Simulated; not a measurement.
From formation energies to a reaction energy: Hf4Be

The calculation used an electronic-structure code, DFT PBE, scalar-relativistic, plane waves, PAW. Settings: cutoff 420 eV, Γ-centred meshes spaced at most about 0.3 Å⁻¹, and about 0.25 Å⁻¹ or finer for metals (2π included), Gaussian smearing. No spin polarisation.

The zero of energy is the elements' standard structures at the same level; no fitted shifts are applied.

Temperature and zero-point effects are left out. These runs have no spin–orbit coupling, which can matter for Hf.

A trial structure of Hf4Be (reached from: random cell; relaxed: space group Pm-3m (No. 221), a = 4.731 Å) has a formation energy of 0.423 eV/atom. At its composition the lowest mixture among the elements and 5 reference phases computed alike (others may be missing) consists of these:

```json
{"phase": "Hf (solid)", "source": "element", "ΔE_f (eV/atom)": "-0.001"}
{"phase": "HfBe5 (P6/mmm)", "source": "Materials Project", "ΔE_f (eV/atom)": "-0.225"}
```

The lowest database cell of Hf (-0.001) lies slightly below the reference, hence the non-zero entry.

**Question.** Write the balanced decomposition and find its energy per atom, per formula unit and per mole of formula units.

**Answer.** Balancing Hf and Be gives 5 Hf4Be → 19 Hf + HfBe5. The left side holds 25 atoms, and the products take 19/25 (Hf) and 6/25 (HfBe5) of them. The mixture therefore lies at 19/25 × (-0.001) + 6/25 × (-0.225) = -0.055 eV/atom. The reaction energy is -0.055 − (0.423) = -0.478 eV/atom. Times 5 atoms that is -2.390 eV per Hf4Be, and times 96.485 it is -231 kJ per mole of Hf4Be. Decomposition is downhill, so the trial structure is unstable against this mixture.
